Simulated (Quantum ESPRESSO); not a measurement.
Band energies of GeSi

```
CELL_PARAMETERS angstrom
      0.00000     2.74646     2.74646
      2.74646     0.00000     2.74646
      2.74646     2.74646     0.00000
ATOMIC_POSITIONS crystal
  Si 0.00000 0.00000 0.00000
  Ge 0.25000 0.25000 0.25000
```

LDA (pw.x of Quantum ESPRESSO, ONCV potentials, scalar-relativistic); path ΓXWKΓLUWLK,UX; energies in eV from the valence-band maximum.

| k (1/Å) | point | band 5 | band 6 | band 7 | band 8 | band 9 | band 10 | band 11 | band 12 |
|---|---|---|---|---|---|---|---|---|---|
| 0.00 | Γ | -24.48 | -12.63 | 0.00 | 0.00 | 0.00 | 1.74 | 2.53 | 2.53 |
| 0.34 |  | -24.48 | -12.24 | -2.24 | -1.12 | -1.12 | 1.71 | 3.55 | 4.12 |
| 0.80 |  | -24.47 | -10.58 | -5.93 | -2.68 | -2.68 | 0.54 | 1.78 | 7.64 |
| 1.14 | X | -24.47 | -8.95 | -8.04 | -3.06 | -3.06 | 0.48 | 0.80 | 9.75 |
| 1.26 |  | -24.47 | -8.94 | -8.02 | -3.18 | -3.18 | 0.72 | 1.03 | 9.27 |
| 1.72 | W | -24.47 | -8.84 | -7.85 | -4.07 | -3.98 | 4.36 | 4.46 | 4.54 |
| 2.12 | K | -24.47 | -9.12 | -7.70 | -4.48 | -2.61 | 1.10 | 4.13 | 7.44 |
| 2.52 |  | -24.48 | -10.64 | -6.04 | -3.95 | -1.46 | 2.23 | 4.79 | 5.05 |
| 2.93 |  | -24.48 | -12.10 | -3.14 | -1.75 | -0.35 | 2.47 | 3.10 | 3.32 |
| 3.33 | Γ | -24.48 | -12.63 | 0.00 | 0.00 | 0.00 | 1.74 | 2.53 | 2.53 |
| 3.73 |  | -24.48 | -12.12 | -3.41 | -0.65 | -0.65 | 1.58 | 3.39 | 3.39 |
| 4.03 |  | -24.48 | -11.16 | -6.04 | -1.16 | -1.16 | 1.05 | 3.62 | 3.62 |
| 4.32 | L | -24.48 | -10.39 | -7.39 | -1.34 | -1.34 | 0.86 | 3.52 | 3.52 |
| 4.42 |  | -24.48 | -10.36 | -7.38 | -1.69 | -1.41 | 1.18 | 3.46 | 3.65 |
| 4.82 |  | -24.48 | -9.62 | -7.33 | -4.27 | -2.27 | 1.49 | 5.55 | 5.89 |
| 5.02 | U | -24.47 | -9.12 | -7.70 | -4.48 | -2.61 | 1.10 | 4.13 | 7.44 |
| 5.23 |  | -24.47 | -9.02 | -7.74 | -4.37 | -3.27 | 2.24 | 4.24 | 5.98 |
| 5.43 | W | -24.47 | -8.84 | -7.85 | -4.07 | -3.98 | 4.36 | 4.46 | 4.54 |
| 5.63 |  | -24.47 | -9.29 | -7.48 | -4.32 | -3.23 | 3.62 | 3.63 | 5.63 |
| 5.93 |  | -24.48 | -10.10 | -7.29 | -3.10 | -1.91 | 2.32 | 3.20 | 4.88 |
| 6.24 | L | -24.48 | -10.39 | -7.39 | -1.34 | -1.34 | 0.86 | 3.52 | 3.52 |
| 6.33 |  | -24.48 | -10.36 | -7.38 | -1.61 | -1.39 | 1.12 | 3.47 | 3.62 |
| 6.68 |  | -24.48 | -9.79 | -7.28 | -3.99 | -2.13 | 1.64 | 5.02 | 5.54 |
| 6.94 | K | -24.47 | -9.12 | -7.70 | -4.48 | -2.61 | 1.10 | 4.13 | 7.44 |
| 6.94 | U | -24.47 | -9.12 | -7.70 | -4.48 | -2.61 | 1.10 | 4.13 | 7.44 |
| 7.34 | X | -24.47 | -8.95 | -8.04 | -3.06 | -3.06 | 0.48 | 0.80 | 9.75 |

The LDA gap is indirect, 0.45 eV, from Γ to 80 % of the way from Γ to X; the smallest direct gap is 1.74 eV.

Spin-orbit splittings are left out.

Geometry relaxed with LDA.

The structure is a Materials Project entry; no match was found in the copy of COD used, and its stability was not checked.
